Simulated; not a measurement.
AlPd (rock salt), relaxed with PBE (plane waves, PAW): a = 5.130 Å, b = 5.130 Å, c = 5.130 Å, α = 90.00°, β = 90.00°, γ = 90.00°.

- ΔH_f (eV/atom): -0.42
- B₀ by P(V) fit (GPa): 109

Problem. The same phase is relaxed and computed with r²SCAN in the same code. What are the cell and these values now?

Solution. a = b = c = 5.089 Å, α = β = γ = 90.00°.

ΔH_f (eV/atom): -0.38
B₀ by P(V) fit (GPa): 118

Typed or built starts, not in the databases checked: AlPd, rock salt. Unstable at this level: AlPd, rock salt with r²SCAN. All cells were relaxed under the symmetry of their starts (and spin orders); stability against distortions was not tested throughout. Named crystals with no word on spin ran without spin polarisation. Spin–orbit coupling is left out wherever it is not named.

Potentials: the earlier of the program's two PAW sets. The files were generated under PBE; for other functionals the program regenerates the frozen cores, and for LDA and PBEsol the local potential too.

The program is a plane-wave DFT code.

Formation energies count from the lowest solids of the elements computed at the same level, not from gases.
